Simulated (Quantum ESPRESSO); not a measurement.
## Band energies of GaAl3N4

```
CELL_PARAMETERS angstrom
      5.04350     0.00000    -0.00020
      0.00000     3.13010     0.00000
     -0.00357     0.00000     5.41786
ATOMIC_POSITIONS crystal
  N  0.11113 0.00000 0.66634
  N  0.12251 0.50000 0.16721
  N  0.62511 0.50000 0.84026
  N  0.62317 0.00000 0.32623
  Al 0.50021 0.50000 0.16739
  Al 0.00095 0.50000 0.83490
  Al 0.00105 0.00000 0.33164
  Ga 0.49946 0.00000 0.66622
```

PBE (Quantum ESPRESSO, PseudoDojo norm-conserving, 84 Ry, no spin-orbit coupling); path ΓYHCEM1AXH1,MDZ,YD; energies in eV from the valence-band maximum.

| k (1/Å) | point | band 17 | band 18 | band 19 | band 20 | band 21 | band 22 | band 23 | band 24 |
|---|---|---|---|---|---|---|---|---|---|
| 0.00 | Γ | -0.88 | -0.74 | -0.09 | -0.01 | 0.00 | 3.57 | 5.57 | 6.00 |
| 0.58 | Y | -1.56 | -0.57 | -0.55 | -0.39 | -0.20 | 5.56 | 5.85 | 7.05 |
| 0.99 |  | -1.31 | -1.02 | -0.87 | -0.78 | -0.54 | 5.59 | 5.91 | 6.88 |
| 1.20 | H | -1.44 | -1.20 | -1.15 | -1.12 | -0.73 | 5.96 | 6.24 | 6.40 |
| 1.20 | C | -1.44 | -1.20 | -1.15 | -1.12 | -0.73 | 5.96 | 6.24 | 6.40 |
| 1.60 |  | -1.80 | -1.42 | -1.34 | -1.28 | -1.20 | 6.16 | 6.39 | 6.56 |
| 2.01 |  | -1.67 | -1.40 | -1.34 | -1.30 | -1.14 | 5.01 | 5.44 | 5.45 |
| 2.21 | E | -1.57 | -1.51 | -1.42 | -1.40 | -1.17 | 4.79 | 5.21 | 5.26 |
| 2.21 | M1 | -1.57 | -1.51 | -1.42 | -1.40 | -1.17 | 4.79 | 5.21 | 5.26 |
| 2.59 |  | -2.63 | -1.20 | -1.18 | -1.16 | -0.91 | 5.79 | 6.15 | 6.21 |
| 2.79 | A | -2.93 | -1.18 | -1.16 | -1.14 | -0.88 | 6.23 | 6.57 | 6.60 |
| 2.99 |  | -2.24 | -1.34 | -1.28 | -1.00 | -0.84 | 6.30 | 6.47 | 6.86 |
| 3.39 |  | -1.29 | -1.07 | -0.96 | -0.92 | -0.72 | 5.98 | 6.38 | 6.67 |
| 3.79 | X | -1.29 | -0.66 | -0.66 | -0.32 | -0.27 | 4.93 | 5.33 | 5.74 |
| 4.18 |  | -1.37 | -1.31 | -1.21 | -0.91 | -0.57 | 5.57 | 5.82 | 6.42 |
| 4.37 | H1 | -1.44 | -1.20 | -1.15 | -1.12 | -0.73 | 5.96 | 6.24 | 6.40 |
| 4.37 | M | -1.57 | -1.51 | -1.42 | -1.40 | -1.17 | 4.79 | 5.21 | 5.26 |
| 4.78 |  | -2.11 | -1.55 | -1.52 | -0.89 | -0.76 | 5.04 | 5.29 | 5.72 |
| 4.99 | D | -2.19 | -1.91 | -1.83 | -0.78 | -0.63 | 5.31 | 5.71 | 5.90 |
| 5.18 |  | -2.44 | -1.82 | -1.75 | -1.00 | -0.90 | 5.70 | 5.78 | 6.12 |
| 5.57 | Z | -2.89 | -1.87 | -1.80 | -1.54 | -1.48 | 5.78 | 5.79 | 7.69 |
| 5.57 | Y | -1.56 | -0.57 | -0.55 | -0.39 | -0.20 | 5.56 | 5.85 | 7.05 |
| 5.71 |  | -1.57 | -0.68 | -0.59 | -0.42 | -0.35 | 5.71 | 6.02 | 7.27 |
| 6.00 |  | -1.92 | -1.00 | -0.90 | -0.79 | -0.70 | 6.26 | 6.69 | 7.06 |
| 6.29 |  | -2.25 | -1.40 | -1.33 | -0.88 | -0.75 | 5.82 | 6.07 | 6.15 |
| 6.57 | D | -2.19 | -1.91 | -1.83 | -0.78 | -0.63 | 5.31 | 5.71 | 5.90 |

The PBE gap is direct, 3.57 eV at Γ.

Spin-orbit splittings are left out.

Geometry relaxed with PBEsol.

The structure is a Materials Project entry; no match was found in the copy of COD used, and its stability was not checked.
